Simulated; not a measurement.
The relaxed structure here is a generated cell of TaAs: the first start was made by placing the elements on the sites of a structure type, and the end was not matched to a known phase here, so it may be hypothetical. Known forms of TaAs include space group No. 109.

A relaxed structure of TaAs. Space group Pm-3m (No. 221), CsCl type. All values below come from PBEsol (plane waves to 420 eV, PAW, scalar-relativistic).

```cif
data_AsTa
_chemical_formula_sum 'As1 Ta1'
_space_group_name_H-M_alt 'P 1'
_space_group_IT_number 1
_cell_length_a 3.17806
_cell_length_b 3.17806
_cell_length_c 3.17806
_cell_angle_alpha 90.000
_cell_angle_beta 90.000
_cell_angle_gamma 90.000
loop_
_space_group_symop_operation_xyz
  'x, y, z'
loop_
_atom_site_label
_atom_site_type_symbol
_atom_site_fract_x
_atom_site_fract_y
_atom_site_fract_z
_atom_site_occupancy
As1 As 0.00000 0.00000 0.00000 1
Ta1 Ta 0.50000 0.50000 0.50000 1
```

| Quantity | Value |
|---|---|
| Volume per atom | 16.05 Å³ |
| Band gap | no gap (metallic) |
| Density of states at the Fermi level | about 0.41 states/eV/atom (0.05 eV Fermi–Dirac broadening, 15×15×15 k-mesh) |
| Shortest distances | As–Ta 2.75 Å; As–As 3.18 Å; Ta–Ta 3.18 Å |
| k-mesh | 15×15×15 |

Band energies at high-symmetry points (eV from the Fermi level; labels of this space group; no spin-orbit coupling), from −5 eV up to 1.9 eV:

| point | energies |
|---|---|
| Γ | -3.15 -3.15 0.05 0.05 0.05 |
| X | -2.41 -2.41 -2.12 |
| M | -4.93 -4.93 -3.31 0.09 0.09 |
| R | – |

No spin polarisation in the result.

The run could not lose the symmetry of its start, so the end can be a saddle point.
